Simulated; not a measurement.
The following input was run with an electronic-structure code.

```yaml
crystal:
  lattice:
    - [0.263342514, 4.6529376543, 4.9391013421]
    - [4.6263821067, 0.2898980616, 4.9125457944]
    - [4.9162801683, 4.9162801683, 0.0]
  atoms:
    - { symbol: K, position: [0.2377613352, 0.2529237292, 0.2546574678] }
    - { symbol: K, position: [0.7606591477, 0.7243349662, 0.7575029431] }
    - { symbol: K, position: [0.4962419006, 0.5234129663, 0.4901725665] }
    - { symbol: Cd, position: [0.0053376164, -0.0006716616, -0.0023329774] }
basis:
  ecutwfc: 420
kpoints:
  mp_grid: { grid: [8, 8, 8] }
hamiltonian:
  xc: pbe
scf:
  occupations: { method: gaussian, width: 0.1 }
output:
  forces: true
  stress: true
  eigenvalues: true
  populations: true
```

It can be run as
```bash
dft run input.yaml --threads 1 --pin off --backend cpu --events-out ev --progress --plain --runs-dir out  # memory cap (--max-ram) not shown
```

The calculation used an electronic-structure code, DFT PBE, scalar-relativistic, plane waves, PAW.

Part of what the program printed, abridged:

```
Pseudopotentials: kind: paw
Pseudopotential: K, paw, valence charge 9, recommended cutoff 420 eV (normal)
Pseudopotential: Cd, paw, valence charge 20, recommended cutoff 420 eV (normal)
Functional definition: PBE
Crystal: 4 atoms, lattice volume = 211.314 Å³
Basis set: ecut = 420 eV, 4155 PW (Γ), exchange–correlation on 96×96×96 points (8 copies of the dense FFT grid, shifted against one another)
Bands: 29, of which v1, the nominal top of the filled ones, is band 24 counted from 1 (23 counted from 0)
Symmetry: 2 space group operations
Space group: Cm (ITA 8), of the structure as read, at distance tolerance 6.0e-5 Å
k-points: 150 of 512 (time reversal used)
Initial density: superposition of atomic densities (neutral atoms: chi_scale 0, normalization atom), corrected by the library's trained network
Initial wavefunctions: pseudopotential atomic-orbital guess
Functional: x = pbe(κ = 0.804, μ = 0.21951497), c = pbe(β = 0.06672455)
SCF iter   1: F=—  HF=-12867.661256 eV  |F-HF|=—  |Δ(HF+E_count)|=         —  Δρ=1.07e-3  dr2=6.20e-3  ethr=1.77e-3  ⟨swp⟩=6.4  Hψ=18430  notcnv=0
SCF iter   2: F=—  HF=-12867.661755 eV  |F-HF|=—  |Δ(HF+E_count)|=   4.99e-4  Δρ=7.49e-4  dr2=3.57e-3  ethr=1.32e-5  ⟨swp⟩=2.0  Hψ=5852  notcnv=0
SCF iter   3: F=—  HF=-12867.661135 eV  |F-HF|=—  |Δ(HF+E_count)|=   6.20e-4  Δρ=2.76e-4  dr2=5.37e-4  ethr=7.60e-6  ⟨swp⟩=2.8  Hψ=6874  notcnv=0
SCF iter   4: F=—  HF=-12867.660996 eV  |F-HF|=—  |Δ(HF+E_count)|=   1.40e-4  Δρ=1.23e-4  dr2=4.61e-5  ethr=1.14e-6  ⟨swp⟩=2.7  Hψ=5815  notcnv=0
SCF iter   5: F=—  HF=-12867.660946 eV  |F-HF|=—  |Δ(HF+E_count)|=   4.91e-5  Δρ=6.02e-5  dr2=1.19e-5  ethr=9.80e-8  ⟨swp⟩=2.0  Hψ=7638  notcnv=0
SCF iter   6: F=—  HF=-12867.660944 eV  |F-HF|=—  |Δ(HF+E_count)|=   2.83e-6  Δρ=1.43e-5  dr2=9.09e-7  ethr=2.53e-8  ⟨swp⟩=2.1  Hψ=7263  notcnv=0
SCF iter   7: F=—  HF=-12867.660944 eV  |F-HF|=—  |Δ(HF+E_count)|=   2.06e-7  Δρ=4.20e-6  dr2=1.07e-7  ethr=1.93e-9  ⟨swp⟩=2.1  Hψ=5086  notcnv=0
SCF iter   8: F=-12867.660944 eV  HF=-12867.660944 eV  |F-HF|=6.17e-9  |Δ(HF+E_count)|=   2.84e-8  Δρ=1.40e-6  dr2=1.60e-8  ethr=2.13e-10  ⟨swp⟩=7.6  Hψ=17578  notcnv=0
SCF 1 converged in 8 iterations: F = -12867.660944 eV  dr2 = 1.60e-8
SCF converged after 8 iterations
Free energy (F): -12867.660944 eV
Harris-Foulkes:  -12867.660944 eV  (|F-HF|=6.17e-9)
Internal energy: -12867.646785 eV  (E = F + TS)
E sigma→0 (E₀):  -12867.653864 eV
Entropy (-TS):   -0.014159 eV (-3.540 meV/atom)
Fermi energy:    3.554151 eV
--- Per-component energies (eV) ---
  E_band       = -987.924940
  E_kinetic    = 1262.332907
  E_local      = -6789.130900  (includes V_loc(G=0)·N_el)
  E_nonlocal   = 70.788238
  E_hartree    = 2902.690687
  E_xc         = -578.246305
  E_vxc        = -710.901520  (∫ρ·V_xc dr)
  E_paw        = -6428.207129  (= ΣΔE_a)
  E_vpaw       = -626.392403  (= ΣTr[D̂ρ^β])
  E_aug_tail   = 0.000004  (compensation charges beyond the density's cutoff)
  E_ewald      = -3307.874286
  E_smearing   = -0.014159  (= −TS)
--- Forces (eV/Å), atoms counted from 1 ---
  atom   1  K     -0.01550302     0.01550302     0.17601707
  atom   2  K      0.08294585    -0.08294585    -0.02932685
  atom   3  K     -0.05256101     0.05256101    -0.10809195
  atom   4  Cd    -0.01488499     0.01488499    -0.03860208
--- Stress (GPa, compression-positive) ---
       -0.032809      -0.444421      -0.018226
       -0.444421      -0.032809       0.018226
       -0.018226       0.018226       0.013057
  P = ⅓ Tr σ = -0.0175 GPa (-0.175 kbar)
--- Band table (eV; the first three rows and the last of 150) ---
  k-point 0: bands = ["-99.2158", "-60.2738", "-60.2658", "-60.2587", "-28.7174", "-28.3887", "-28.3518", "-12.2371", "-12.2267", "-12.1897", "-11.8945", "-11.8827", "-11.8776", "-11.8388", "-11.8327", "-11.8307", "-5.0708", "-5.0634", "-5.0527", "-5.0441", "-5.0431", "-0.2711", "4.0520", "4.2244", "4.3726", "4.6618", "5.4825", "5.5381", "5.8353"]
  k-point 1: bands = ["-99.2158", "-60.2738", "-60.2658", "-60.2587", "-28.7174", "-28.3887", "-28.3518", "-12.2374", "-12.2267", "-12.1901", "-11.8934", "-11.8811", "-11.8767", "-11.8398", "-11.8346", "-11.8311", "-5.0708", "-5.0635", "-5.0527", "-5.0441", "-5.0430", "-0.2139", "3.4539", "4.2798", "4.6390", "4.7942", "5.4962", "5.6483", "5.8606"]
  k-point 2: bands = ["-99.2158", "-60.2738", "-60.2658", "-60.2587", "-28.7173", "-28.3887", "-28.3519", "-12.2382", "-12.2267", "-12.1909", "-11.8907", "-11.8780", "-11.8743", "-11.8426", "-11.8386", "-11.8321", "-5.0708", "-5.0635", "-5.0525", "-5.0442", "-5.0428", "-0.0587", "2.8296", "4.1981", "4.5885", "4.9356", "5.5826", "5.9005", "5.9982"]
  k-point 149: bands = ["-99.2158", "-60.2738", "-60.2658", "-60.2587", "-28.7170", "-28.3889", "-28.3520", "-12.2417", "-12.2216", "-12.1980", "-11.8861", "-11.8837", "-11.8751", "-11.8445", "-11.8324", "-11.8313", "-5.0709", "-5.0646", "-5.0520", "-5.0444", "-5.0432", "0.3678", "2.4740", "3.7600", "3.7839", "4.4203", "4.7557", "6.7591", "6.9259"]
--- Löwdin populations: 4 sites ---
  site symbol q [e]
     0      K      8.9712
     1      K      8.9727
     2      K      8.8954
     3     Cd     19.7631
  spilling = 0.008460 (of n_electrons = 47.000000)
```

The run converged.

The PBE single point behind this (4 atoms in its input) took 86 s of wall time on one thread (processor not recorded). The program was a development build.
